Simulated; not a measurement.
Re:
```cif
data_Re2
_chemical_formula_sum 'Re2'
_space_group_name_H-M_alt 'Im-3m'
_space_group_IT_number 229
_space_group_name_Hall '-I 4 2 3'
_cell_length_a 3.08539
_cell_length_b 3.08539
_cell_length_c 3.08539
_cell_angle_alpha 90.000
_cell_angle_beta 90.000
_cell_angle_gamma 90.000
loop_
_atom_site_label
_atom_site_type_symbol
_atom_site_symmetry_multiplicity
_atom_site_Wyckoff_symbol
_atom_site_fract_x
_atom_site_fract_y
_atom_site_fract_z
_atom_site_occupancy
Re1 Re 2 a 0.00000 0.00000 0.00000 1
```
(The calculation used a cell of 1 atom; values per cell refer to that cell.)

Relaxed with PBEsol.

Problem. Which orbitals make up the states near the Fermi level at the PBEsol level (PAW)?

Solution. Within 0.5 eV of the Fermi level: Re 5d 96 %. Projections are on Löwdin-orthogonalised atomic valence shells; empty p or d shells of many metals are not among them.

Problem. Tabulate the density of states.

Solution. States/eV per cell of 1 atom, in 0.25 eV bins, energy from the Fermi level.

```
E (eV)  total  Re 5d  Re 6s  Re 5p
------  -----  -----  -----  -----
-7.85    0.19   0.04   0.14   0.01
-7.60    0.33   0.14   0.18   0.01
-7.35    0.62   0.37   0.24   0.01
-7.10    0.68   0.44   0.22   0.01
-6.85    0.76   0.54   0.21   0.01
-6.60    0.84   0.63   0.19   0.01
-6.35    0.94   0.75   0.17   0.01
-6.10    1.14   0.96   0.16   0.01
-5.85    1.11   0.96   0.13   0.01
-5.60    0.71   0.62   0.07   0.01
-5.35    0.42   0.38   0.02   0.01
-5.10    0.43   0.41   0.01   0.00
-4.85    1.38   1.35   0.01   0.01
-4.60    1.96   1.90   0.01   0.02
-4.35    1.44   1.39   0.02   0.01
-4.10    1.06   1.01   0.03   0.01
-3.85    0.97   0.90   0.05   0.01
-3.60    1.06   0.95   0.07   0.01
-3.35    1.85   1.61   0.15   0.02
-3.10    1.54   1.34   0.13   0.02
-2.85    1.07   0.94   0.08   0.01
-2.60    0.56   0.45   0.06   0.01
-2.35    0.46   0.37   0.05   0.01
-2.10    0.42   0.33   0.04   0.00
-1.85    0.40   0.33   0.03   0.00
-1.60    0.40   0.33   0.03   0.00
-1.35    0.43   0.37   0.02   0.00
-1.10    0.64   0.57   0.03   0.00
-0.85    0.75   0.68   0.02   0.00
-0.60    0.79   0.73   0.02   0.00
-0.35    0.86   0.81   0.02   0.00
-0.10    0.95   0.92   0.01   0.00
0.15     1.11   1.07   0.01   0.00
0.40     1.12   1.08   0.01   0.00
0.65     1.23   1.20   0.01   0.00
0.90     1.19   1.16   0.01   0.00
1.15     1.22   1.19   0.01   0.00
1.40     1.50   1.46   0.03   0.00
1.65     2.60   2.48   0.09   0.00
1.90     1.07   0.93   0.09   0.00
2.15     0.83   0.68   0.11   0.00
2.40     0.64   0.50   0.09   0.00
2.65     0.57   0.44   0.08   0.00
2.90     0.52   0.40   0.08   0.00
3.15     0.49   0.38   0.07   0.00
3.40     0.47   0.37   0.07   0.00
3.65     0.42   0.32   0.06   0.00
3.90     0.33   0.23   0.06   0.00
4.15     0.28   0.18   0.07   0.00
4.40     0.29   0.18   0.07   0.00
4.65     0.31   0.18   0.07   0.00
```

The start of the workflow was typed in or built on a structure type; the Crystallography Open Database copy checked does not list it. It is not the phase usual at ambient conditions (space group No. 194). Symmetry was held in the PBEsol relaxation. At this level the phase is mechanically unstable. No spin polarisation was allowed. Scalar-relativistic: spin–orbit coupling is off unless named, which matters more the heavier the elements.

Potentials: the earlier of the program's two PAW sets. The files were generated under PBE; for other functionals the program regenerates the frozen cores, and for LDA and PBEsol the local potential too.
